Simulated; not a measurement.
Here is the system:

YTaN3:
```xyz
5
Lattice="4.0147 0.0000 0.0000 0.0000 4.0147 0.0000 0.0000 0.0000 4.0147" Properties=species:S:1:pos:R:3 pbc="T T T"
Y      0.0000     0.0000     0.0000
Ta     2.0074     2.0074     2.0074
N      2.0074     2.0074     0.0000
N      2.0074     0.0000     2.0074
N      0.0000     2.0074     2.0074
```

This is the PBEsol-relaxed structure.

Question: All from the unnamed program at the PBEsol level (PAW), unless another level is named. Predict the electronic character.

Answer: metallic (no gap).

Question: And the formation energy from the elements (no fitted shifts)?

Answer: -951 meV/atom.

Question: Give the density of states at the Fermi level.

Answer: 0.53 states/eV per atom (mean over ±0.08 eV).

Question: Predict the gap with spin–orbit coupling.

Answer: none (metallic).

Space group Pm-3m (cubic perovskite). The start of the workflow was typed in or built on a structure type; neither database checked (COD, Materials Project) lists it. Its standing as an ambient phase is unchecked. The PBEsol relaxation kept the symmetry of its start. At this level the phase is dynamically unstable (imaginary phonons). No spin polarisation was allowed. With an odd number of electrons in the cell and no spin polarisation, the count alone makes it a metal. The references are the lowest solids computed at this level, not always the standard phases (solids in place of the gases). Scalar-relativistic: spin–orbit coupling is off unless named, which matters more the heavier the elements.

Potentials: the later of the program's two PAW sets.
